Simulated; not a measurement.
Stress against strain in HfC

```xyz
2
Lattice="0.0000 2.3250 2.3250 2.3250 0.0000 2.3250 2.3250 2.3250 0.0000" Properties=species:S:1:pos:R:3 pbc="T T T"
Hf    2.3250    2.3250    2.3250
C     0.0000    0.0000    0.0000
```

Atoms are numbered in the order listed.

The geometry is COD entry 1539502, unchecked; take it as a test cell.

Spin–orbit coupling is left out, though it moves levels of the heavy atoms by tenths of an eV or more.

Level of theory: DFT, PBEsol, all-electron LAPW, scalar-relativistic.

Settings: a Γ-centred 15×15×15 k mesh, Fermi–Dirac smearing of 0.05 eV, basis error target 1 meV/atom, no spin polarisation.

The strain is applied along the Cartesian axes of the cell as listed (the other components stay zero). Fractional coordinates are held (clamped ions).

σ is the change of stress from the unstrained cell, whose pressure is -6.51 GPa (positive in compression); in σ tension is positive, so slopes are stress–strain coefficients at that pressure. In a metal the k mesh adds noise.

Only quantities that a quadratic follows smoothly over the whole series are listed; rougher ones are left out.

```csv
εxx = εyy,σzz (GPa),σxx (GPa)
-0.0300,-6.09,-20.60
-0.0200,-4.03,-12.88
-0.0100,-1.99,-6.04
0.0000,0.00,0.00
0.0100,1.91,5.34
0.0300,5.32,14.25
```

Question: Fit the series and read off the stiffness at zero strain.

Answer: Least-squares fits y = p0 + p1 x + p2 x² to the rows give σzz (GPa): p1 = 191, p2 = -430; σxx (GPa): p1 = 579, p2 = -3500. So 2 C12 = 191 GPa and C11 + C12 = 579 GPa.

Question: One run, at εxx = εyy = 0.0200, is withheld. Predict its row.

Answer: The fits give 3.64, 10.18; the run gave 3.68, 10.07.

Timing: 7 timed runs behind this (inputs of 2 atoms) needed 28 to 76 s of wall time each (median 73 s), on one thread of Arm Neoverse V1 or Arm Neoverse V2. Launch command: `dft run input.yaml --threads 1 --pin off --max-ram 3072MiB --backend cpu --events-out ev --progress --plain --runs-dir out`. The hosts were shared, and the program was a development build.
